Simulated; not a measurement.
An input:

Input:
```yaml
crystal:
  lattice:
    - [3.1710443603, 0.0, 0.0]
    - [-1.5855221801, 2.7462049725, 0.0]
    - [0.0, 0.0, 5.0194272188]
  atoms:
    - { symbol: Hf, position: [0.3333333333, 0.6666666667, 0.75] }
    - { symbol: Hf, position: [0.6666666667, 0.3333333333, 0.25] }
kpoints:
  mp_grid: { grid: [15, 15, 8] }
basis: { xc_grid: 2 }
hamiltonian:
  xc: pbe
  dispersion: d3bj
  pseudopotentials: { kind: paw }
scf:
  occupations: { method: gaussian, width: 0.1 }
relax:
  f_tol: 0.01
  max_steps: 60
  cell: { stress_tol: 0.008 }
output: { eigenvalues: true }
```

### Question
How many symmetry operations and irreducible k-points will the run report?

### Answer
24 operations, 135 of 1800 k-points.

### Question
With a cutoff of 420 eV, how many plane waves at Γ?

### Answer
857.

It took about 28 core-seconds (a rough figure) on shared server cores.

Space group P6_3/mmc (hcp (Mg type)). Symmetry was held in the PBE+D3(BJ) relaxation. The run is not spin-polarised. The pairwise dispersion correction was not fitted to metals. Spin–orbit coupling is left out wherever it is not named.

Potentials: the later of the program's two PAW sets.

The program is a plane-wave DFT code.
